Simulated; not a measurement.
## Trial structures of GaO4: starts and ends

These are results of an electronic-structure code, DFT PBE, scalar-relativistic, plane waves, PAW, not measurements. All cells share a 420 eV cutoff and Γ-centred k meshes spaced at most about 0.3 Å⁻¹ (about 0.25 or finer for metals, 2π included). Collinear spin in cells that started with moments and kept them past the coarse steps, no spin elsewhere.

Each guess was relaxed in cell and atoms at zero pressure, within the symmetry of its start. These are static total energies at zero pressure. Coordination counts O atoms around Ga (those within 1.25 times the shortest such distance or 1.15 times the sum of covalent radii, 1.27 where that leaves under three; a plus sign parts nearer from farther groups; the shortest distance is added where it exceeds 1.18 times the sum of covalent radii).

| guess | made from | start group | V start (Å³/atom) | end group | V end (Å³/atom) | coordination at the end | gap on mesh (eV) | largest moment (μB) | E over the lowest end (meV/atom) |
| --- | --- | --- | --- | --- | --- | --- | --- | --- | --- |
| 1 | random cell | F-43m | 10.9 | F-43m | 10.5 | Ga 12 from 2.5 Å | 0 | - | 694 |
| 2 | NiHg4 type | Im-3m | 10.5 | Im-3m | 11.0 | Ga 8 | 0 | 1.2 | 83 |
| 3 | random cell | P4/mmm | 10.5 | P4/mmm | 17.8 | Ga 2 | 0 | 1.9 | 653 |
| 4 | SnI4 type | P-43m | 13.5 | P-43m | 12.7 | Ga 4 | 0 | 1.1 | 199 |
| 5 | random cell | Pm-3m | 12.5 | Pm-3m | 11.9 | Ga 6 | 0 | 1.9 | 0 |
| 6 | PbF4 type | I4/mmm | 10.3 | I4/mmm | 10.9 | Ga 6 | 0 | 1.3 | 18 |
| 7 | random cell | Pm-3m | 10.8 | ? | ? | ? | ? | ? | ? |

Guess 7 as it starts:

```cif
data_structure
_symmetry_space_group_name_H-M 'P 1'
_symmetry_Int_Tables_number 1
_cell_length_a 3.7801
_cell_length_b 3.7801
_cell_length_c 3.7801
_cell_angle_alpha 90.000
_cell_angle_beta 90.000
_cell_angle_gamma 90.000
_cell_volume 54.02
loop_
_atom_site_label
_atom_site_type_symbol
_atom_site_fract_x
_atom_site_fract_y
_atom_site_fract_z
_atom_site_occupancy
Ga1 Ga 0.00000 0.00000 0.00000 1
O1 O 0.00000 0.50000 0.50000 1
O2 O 0.50000 0.00000 0.50000 1
O3 O 0.50000 0.50000 0.00000 1
O4 O 0.50000 0.50000 0.50000 1
```

Task: Fill in the missing row: what does this guess relax into, and where does it rank?

Result: It ends in space group Pm-3m (No. 221), with a = 3.569 Å, 9.1 Å³/atom and no gap, without spin. It lies 0.43 eV/atom over the lowest end, above guess 4 and below guess 3. Counting O atoms around Ga, this end has Ga 12+8 from 2.5 Å and the lowest (guess 5) has Ga 6.

```cif
data_structure
_symmetry_space_group_name_H-M 'Pm-3m'
_symmetry_Int_Tables_number 221
_cell_length_a 3.5693
_cell_length_b 3.5693
_cell_length_c 3.5693
_cell_angle_alpha 90.000
_cell_angle_beta 90.000
_cell_angle_gamma 90.000
_cell_volume 45.47
loop_
_atom_site_label
_atom_site_type_symbol
_atom_site_symmetry_multiplicity
_atom_site_Wyckoff_symbol
_atom_site_fract_x
_atom_site_fract_y
_atom_site_fract_z
_atom_site_occupancy
Ga1 Ga 1 a 0.00000 0.00000 0.00000 1
O1 O 3 c 0.00000 0.50000 0.50000 1
O2 O 1 b 0.50000 0.50000 0.50000 1
```

Energies over the elements count from the elements' standard structures at the same level (O₂ as a molecule), with no fitted energy shifts.

Task: Is the lowest end bound against the elements?

Result: No: its formation energy is +0.36 eV/atom. A positive value: parting into the elements would lower its energy.

Weakly bound directions are ill-defined at this level, which has no dispersion term (I4/mmm, P-43m, P4/mmm), and this can change margins and order among such cells. In Pm-3m at 9.1 Å³/atom, F-43m an odd number of electrons in the primitive cell allows no gap without spin; a larger cell or a magnetic state could open one. A magnetic state wasn't ruled out in cells without spin, among them F-43m. Another magnetic order may lie lower. Cells relaxed within their symmetry can be saddle points. A lower structure may well exist outside this small set. Some types were kept out of the candidates beforehand, so the set may lack a known form.

Timing: 7 of the runs behind this (PBE cell relaxation; inputs of 5 atoms) took 15 s to 3 min of wall time each (median 42 s), on one thread of Arm Neoverse V2. Launch command: `dft run input.yaml --threads 1 --pin off --max-ram 2560MiB --backend cpu --events-out ev --progress --plain --runs-dir out`. The hosts were shared with other jobs. The program was a development build.
